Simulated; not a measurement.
Re2B in space group P6_3/mmc (No. 194; B on 2c, Re on 2a, Re on 2d) under volume change, DFT-PBEsol with PAW potentials, shape and atoms relaxed at each volume.

| V (Å³/atom) | E − E(relaxed) (meV/atom) | P (GPa) |
|---|---|---|
| 11.304 | ___ | ___ |
| 11.664 | ___ | ___ |
| 12.025 | 0.0 | 0.00 |
| 12.386 | 11.1 | -9.59 |
| 12.747 | 42.1 | -17.72 |

Task: Some entries are withheld; supply them.

Result: 
- 11.664, E − E(relaxed) (meV/atom): 12.4
- 11.664, P (GPa): 11.28
- 11.304, E − E(relaxed) (meV/atom): 52.3
- 11.304, P (GPa): 24.54

Task: What does a third-order Birch–Murnaghan fit give for V₀, B₀ and B′?

Result: V₀ = 12.03 Å³/atom, B₀ = 346 GPa, B′ = 4.4.

The cell is a constructed one: a structure type filled with these elements; neither database checked (COD, Materials Project) lists it. Its standing as an ambient phase is unchecked. The cell was relaxed with PBEsol under the symmetry of its start; whether a distortion lowers the energy is not shown. No spin polarisation was allowed. Spin–orbit coupling is left out wherever it is not named.

Potentials: the earlier of the program's two PAW sets. The files were generated under PBE; for other functionals the program regenerates the frozen cores, and for LDA and PBEsol the local potential too.
